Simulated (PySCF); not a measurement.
A molecule has these computed properties:

dipole moment (B3LYP/def2-TZVPD, PySCF; gas phase, geometry PBE0-D3(BJ)/def2-TZVPD): 3.42 D
mean static polarisability (B3LYP/def2-TZVPD, PySCF; gas phase, geometry PBE0-D3(BJ)/def2-TZVPD): 87.2 bohr³
dipole moment (ωB97X/def2-TZVPD, PySCF; gas phase, geometry B3LYP-D3(BJ)/def2-TZVPD): 3.47 D
mean static polarisability (ωB97X/def2-TZVPD, PySCF; gas phase, geometry B3LYP-D3(BJ)/def2-TZVPD): 106 bohr³

Question: Which substance is it?
(A) F3Ti (SMILES [F][Ti]([F])[F], multiplicity 2)
(B) NTi (SMILES [N]#[Ti], multiplicity 2)
(C) O2Ti (SMILES [O]=[Ti]=[O])
(D) CH6Ti (SMILES [CH3][TiH3])

Answer: B, NTi (SMILES [N]#[Ti], multiplicity 2). The others differ: O2Ti (SMILES [O]=[Ti]=[O]) has mean static polarisability 33.5 bohr³ (ωB97X/def2-TZVPD, PySCF; gas phase, geometry ωB97X-D3(BJ)/def2-TZVP) and mean static polarisability 34.5 bohr³ (B3LYP/def2-TZVPD, PySCF; gas phase, geometry TPSSh-D3(BJ)/def2-TZVP); F3Ti (SMILES [F][Ti]([F])[F], multiplicity 2) has dipole moment 0.00 D (PBE/def2-TZVPD, PySCF; gas phase, geometry B3LYP-D3(BJ)/def2-SVP) and dipole moment 0.00 D (ωB97X/def2-TZVPD, PySCF; gas phase, geometry PBE0-D3(BJ)/def2-SVP); CH6Ti (SMILES [CH3][TiH3]), at a geometry that is not a minimum, has dipole moment 1.09 D (ωB97X/def2-TZVPD, PySCF; gas phase, geometry B3LYP-D3(BJ)/def2-TZVP) and dipole moment 1.18 D (PBE/def2-TZVPD, PySCF; gas phase, geometry B3LYP-D3(BJ)/def2-TZVP).
